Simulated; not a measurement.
CsCaH₃:
```cif
data_H3CaCs
_chemical_formula_sum 'Cs1 Ca1 H3'
_space_group_name_H-M_alt 'P 1'
_space_group_IT_number 1
_cell_length_a 4.46808
_cell_length_b 4.46808
_cell_length_c 4.46808
_cell_angle_alpha 90.000
_cell_angle_beta 90.000
_cell_angle_gamma 90.000
loop_
_space_group_symop_operation_xyz
  'x, y, z'
loop_
_atom_site_label
_atom_site_type_symbol
_atom_site_fract_x
_atom_site_fract_y
_atom_site_fract_z
_atom_site_occupancy
Cs1 Cs 0.00000 0.00000 0.00000 1
Ca1 Ca 0.50000 0.50000 0.50000 1
H1 H 0.50000 0.00000 0.50000 1
H2 H 0.00000 0.50000 0.50000 1
H3 H 0.50000 0.50000 0.00000 1
```

Relaxed with LDA.

### Question
Decompose the optical modes at the zone centre into irreducible representations, and say which are infrared and Raman allowed.

### Answer
Point group m-3m: Γ_opt = 3T1u + T2u. Infrared: T1u. Raman: none.

### Question
Assign frequencies (DFPT, plane-wave PAW LDA; without the LO–TO term).

### Answer
T1u 117, T2u 434, T1u 463, T1u 1111 cm⁻¹.

Space group Pm-3m (cubic perovskite). The first step of the workflow began from a Materials Project structure, measured or hypothetical; the Crystallography Open Database copy checked does not list it. Whether it is the stable phase at ambient conditions was not checked. The cell was relaxed with LDA under the symmetry of its start; phonons on a q-mesh show no instability. Scalar-relativistic: spin–orbit coupling is off unless named, which matters more the heavier the elements.

Potentials: the later of the program's two PAW sets.
